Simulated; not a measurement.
MgO (rock salt), relaxed with PBE (plane waves, PAW): a = 4.254 Å, b = 4.254 Å, c = 4.254 Å, α = 90.00°, β = 90.00°, γ = 90.00°.

- gap (eV) = 4.46
- ΔH_f (eV/atom) = -2.67

Problem. The same phase is relaxed and computed with r²SCAN in the same code. What are the cell and these values now?

Solution. a = b = c = 4.2075 Å, α = β = γ = 90.00°.

- gap (eV): 5.68
- ΔH_f (eV/atom): -2.94

All cells were relaxed under the symmetry of their starts (and spin orders); stability against distortions was not tested throughout.

Potentials: the earlier of the program's two PAW sets.

The program is a plane-wave DFT code.

Formation energies count from the lowest solids of the elements computed at the same level, not from gases.
